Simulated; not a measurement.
Ga2Pt (fluorite type, space group Fm-3m)

```
CELL_PARAMETERS angstrom
      0.00000     3.00448     3.00448
      3.00448     0.00000     3.00448
      3.00448     3.00448     0.00000
ATOMIC_POSITIONS crystal
  Ga 0.75000 0.75000 0.75000
  Ga 0.25000 0.25000 0.25000
  Pt 0.00000 0.00000 0.00000
```

The slice is a {111} plane (indices of the conventional cell) through the point (0.000, 0.000, 0.000) (fractional), spanned by u = [100] and v = [-1 2 0] in vectors of this cell: u (4.25 Å) and v (7.36 Å, at 90° to u). It covers one period; positions are fractions (u, v).

Computed with PBE (plane waves to 420 eV, PAW, scalar-relativistic). k mesh 13×13×13. These are valence fields of a PAW run, semicore shells included where kept as valence: close to a nucleus they are smooth pseudo fields. Ga2Pt is run without spin polarisation. Ga2Pt was relaxed with its symmetry unable to fall. Spin-orbit coupling is left out, though Pt is heavy. This is a high-temperature form of Ga2Pt.

Q: Predict the map of the electrostatic potential energy of an electron, from the cell's mean on the slice.

A: 
```
|xxxxx+%@@%@@%+xxxx|
|xxxx *%#***#%* xxx|
|xxxx=##+:.:+##=xxx|
|xx =#%*:xxx:*##= x|
|-=*%@%+xxxxx+%@%*=|
|##%@@%+xxxxx+%@@%%|
|*#%@@%*-xxx-*%@@%#|
|-=*%@@%*=-=*%@@%*=|
|xx-*%@@%#*#%@@%*-x|
|xxx+%@@%##%%@@%+xx|
|xxx+%@%*=-=*%@%+xx|
|xx:*%#= xxx =##*:x|
|.:+##=xxxxxxx=##+:|
|**#%* xxxxxxx *%#*|
|%@@%+xxxxxxxxx+%@@|
|@@@@+xxxxxxxxx+@@@|
|%@@%+xxxxxxxxx+%@@|
|**#%* xxxxxxx *%#*|
|.:+##=xxxxxxx=##+:|
|xx:*##= xxx =#%*:x|
|xxx+%@%*=-=*%@%+xx|
|xxx+%@@%%##%@@%+xx|
|xx-*%@@%#*#%@@%*-x|
|-=*%@@%*=-=*%@@%*=|
|*#%@@%*-xxx-*%@@%#|
|#%%@@%+xxxxx+%@@%#|
|-=*%@%+xxxxx+%@%*=|
|xx =##*:xxx:*%#= x|
|xxxx=##+:.:+##=xxx|
|xxxx *%#***#%* xxx|
|xxxxx+%@@%@@%+xxxx|
|xxxxx+@@@@@@@+xxxx|
```
Scale: ten equal steps from -2.00 (start of ' ') to 6.82 (end of '@'), in the order ' .:-=+*#%@'. Values: electrostatic potential energy of an electron, from the cell's mean, in eV. The map has 18 points along u (one character each, u = 0 at the left) and 32 along v (v = 0 in the bottom row). Points within 1 Å of a nucleus are blanked (x), as the pseudised field means little there. Values under -2 eV are set to -2. The zero, the cell's mean, hangs on the PAW cores.
